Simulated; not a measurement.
ZnF2 (rutile), relaxed with HSE06 (plane waves, PAW): a = b = 4.741 Å, c = 3.142 Å, α = β = γ = 90.00°.

* **gap (eV)**: 6.10
* **B₀ by P(V) fit (GPa)**: 102

Q: The same phase is relaxed and computed with PBEsol in the same code. What are the cell and these values now?

A: a = 4.717 Å, b = 4.717 Å, c = 3.129 Å, α = 90.00°, β = 90.00°, γ = 90.00°.

- gap (eV): 3.45
- B₀ by P(V) fit (GPa): 105

All cells were relaxed under the symmetry of their starts (and spin orders); stability against distortions was not tested throughout.

Potentials: the later of the program's two PAW sets.

The program is a plane-wave DFT code.
